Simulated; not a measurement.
Given:

GeSe:
```cif
data_Ge4Se4
_chemical_formula_sum 'Ge4 Se4'
_space_group_name_H-M_alt 'Pnma'
_space_group_IT_number 62
_space_group_name_Hall '-P 2ac 2n'
_cell_length_a 11.01484
_cell_length_b 3.79019
_cell_length_c 4.58926
_cell_angle_alpha 90.000
_cell_angle_beta 90.000
_cell_angle_gamma 90.000
loop_
_atom_site_label
_atom_site_type_symbol
_atom_site_symmetry_multiplicity
_atom_site_Wyckoff_symbol
_atom_site_fract_x
_atom_site_fract_y
_atom_site_fract_z
_atom_site_occupancy
Ge1 Ge 4 c 0.12544 0.25000 0.11773 1
Se1 Se 4 c 0.14881 0.75000 0.48747 1
```

This is the r²SCAN+D4-relaxed structure.

Task: All from DFT-r²SCAN+D4 with PAW potentials, unless another level is named. Give the hole effective mass.

Result: 0.61, 1.3, 2.7 mₑ (principal values).

Task: Next, the band gap?

Result: 1.07 eV (direct).

Symmetry was held in the r²SCAN+D4 relaxation. Scalar-relativistic: spin–orbit coupling is off unless named, which matters more the heavier the elements.

Potentials: the earlier of the program's two PAW sets. The files were generated under PBE; for other functionals the program regenerates the frozen cores, and for LDA and PBEsol the local potential too.
